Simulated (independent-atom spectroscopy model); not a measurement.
## X-ray reflectivity of Ag / SiC

Calculated: specular X-ray reflectivity by Parratt recursion with Névot-Croce roughness and Henke factors; no beam divergence or background; θ is the grazing angle of incidence, not 2θ. Photon energy 8047.8 eV; layers from the top.

| layer | density (g/cm³) | thickness (nm) | roughness of its top (nm) |
| --- | --- | --- | --- |
| Ag | 10.29 | 1.78 | 0.59 |
| SiC | 3.21 | substrate | 0.26 |

```csv
θ (°),log₁₀ R
0.1,-0.02
0.15,-0.03
0.2,-0.05
0.25,-0.10
0.3,-0.67
0.35,-0.94
0.4,-1.13
0.45,-1.29
0.5,-1.42
0.55,-1.54
0.6,-1.65
0.65,-1.75
0.7,-1.85
0.75,-1.95
0.8,-2.04
0.85,-2.13
0.9,-2.22
0.95,-2.31
1,-2.39
1.05,-2.48
1.1,-2.57
1.15,-2.66
1.2,-2.75
1.25,-2.84
1.3,-2.93
1.35,-3.02
1.4,-3.12
1.45,-3.22
1.5,-3.31
1.55,-3.42
1.6,-3.52
1.65,-3.62
1.7,-3.73
1.75,-3.84
1.8,-3.95
1.85,-4.07
1.9,-4.18
1.95,-4.30
2,-4.42
2.05,-4.53
2.1,-4.65
2.15,-4.76
2.2,-4.86
2.25,-4.96
2.3,-5.04
2.35,-5.11
2.4,-5.17
2.45,-5.21
2.5,-5.25
2.55,-5.28
```

The reflectivity stays below one half from 0.3° on. Away from its ends the grid shows no minima deeper than 0.02 in log₁₀ R, and log₁₀ R is -5.3 at 2.55°.
